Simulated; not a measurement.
Mn (fcc (Cu type), space group No. 225) is relaxed with plane-wave PAW LDA. What lattice parameters of the conventional cell result?

a = 3.429 Å.

Space group Fm-3m (fcc (Cu type)). This is a known high-temperature phase of the composition, computed here at zero pressure and temperature. The cell was relaxed with LDA under the symmetry of its start; its stability against distortions is not shown here. The workflow began spin-polarised and lost its moments.

Potentials: the later of the program's two PAW sets.
